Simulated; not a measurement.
SiO2 (rutile, P4_2/mnm) under volume change, DFT-HSE06 with PAW potentials, shape and atoms relaxed at each volume.

```csv
V (Å³/atom),E − E(relaxed) (meV/atom),P (GPa),gap on the k-mesh (eV)
7.054,72.3,36.38,8.94
7.287,___,___,___
7.519,7.1,10.06,8.29
7.752,0.0,0.00,7.77
7.984,6.2,-8.27,7.31
8.217,___,___,___
8.449,48.6,-19.88,6.57
```

Q: Complete the blanks.

A: 
- 8.217, E − E(relaxed) (meV/atom): 23.2
- 8.217, P (GPa): -14.88
- 8.217, gap on the k-mesh (eV): 6.91
- 7.287, E − E(relaxed) (meV/atom): 30.2
- 7.287, P (GPa): 22.10
- 7.287, gap on the k-mesh (eV): 8.86

Q: What does a third-order Birch–Murnaghan fit give for V₀, B₀ and B′?

A: V₀ = 7.75 Å³/atom, B₀ = 297 GPa, B′ = 5.6.

This is a known high-pressure phase of the composition, computed here at zero pressure and temperature. Symmetry was held in the HSE06 relaxation; its stability against distortions is not shown here.

Potentials: the earlier of the program's two PAW sets. The files were generated under PBE; for other functionals the program regenerates the frozen cores, and for LDA and PBEsol the local potential too.
